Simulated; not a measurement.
Input:

TiC$_{2}$ in space group P6/mmm (No. 191; Ti on 1a, C on 2d), a = b = 2.6607 Å, c = 3.7592 Å, α = β = 90.00°, γ = 120.00°.

This is the PBEsol-relaxed structure.

**Question.** All from PBEsol in a plane-wave PAW code, unless another level is named. Predict the electronic character.

**Answer.** metallic (no gap).

**Question.** And the formation energy from the elements (no fitted shifts)?

**Answer.** 0.43 eV/atom.

**Question.** And the density of states at the Fermi level?

**Answer.** 0.29 states/eV per atom (mean over ±0.08 eV).

The start of the workflow was typed in or built on a structure type; neither database checked (COD, Materials Project) lists it. Whether it is the stable phase at ambient conditions was not checked. Symmetry was held in the PBEsol relaxation. At this level the phase is dynamically unstable (imaginary phonons). The run is not spin-polarised. The volume moved by 18 % from the start of the relaxation. Its formation energy is positive at this level, so the cell may be metastable or incomplete. The references are the lowest solids computed at this level, not always the standard phases.

Potentials: the earlier of the program's two PAW sets. The files were generated under PBE; for other functionals the program regenerates the frozen cores, and for LDA and PBEsol the local potential too.
